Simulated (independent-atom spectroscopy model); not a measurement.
Simulated without chemical shifts from Dirac-Slater cross sections, dipole angular factors and TPP-2M paths; analyser transmission is flat. The TPP-2M gap parameter is set to 0, which shortens the paths if the solid is an insulator. Listed are full shells bound by more than 14 eV, with kinetic energy above 150 eV and area above 1 % of the strongest (a doublet is listed only if both partners pass the cuts on binding and kinetic energy, and then whole if its stronger partner passes 1 %); Auger lines and the 2s levels of N, O and F are left out, and shallow levels are bands in real solids. Conditions: photon energy 1253.6 eV, 54.7° between source and analyser; density 2.872 g/cm³.

Problem. Which composition gives this spectrum?

| binding energy (eV) | relative intensity |
| --- | --- |
| 18.0 | 5.2 |
| 28.3 | 20.1 |
| 51.1 | 11.2 |
| 200.0 | 43.8 |
| 202.0 | 22.4 |
| 270.0 | 40.2 |
| 398.7 | 100.0 |
| 403.6 | 51.2 |
| 498.0 | 55.0 |

In this model the signal per atom, relative to the largest, is 0.438 for the peak at 200.0, 1.00 for the peak at 398.7.

A. ScCl
B. Sc₇Cl₁₂
C. Sc₅Cl₈
D. ScCl₃

Solution. A. Assignments: 18.0 Cl 3s, 28.3 Sc 3p, 51.1 Sc 3s, 200.0 Cl 2p3/2, 202.0 Cl 2p1/2, 270.0 Cl 2s, 398.7 Sc 2p3/2, 403.6 Sc 2p1/2, 498.0 Sc 2s. Intensity over signal per atom gives Cl 43.8/0.438 ≈ 100, Sc 100.0/1.00 ≈ 100, in the ratio 1 : 1.
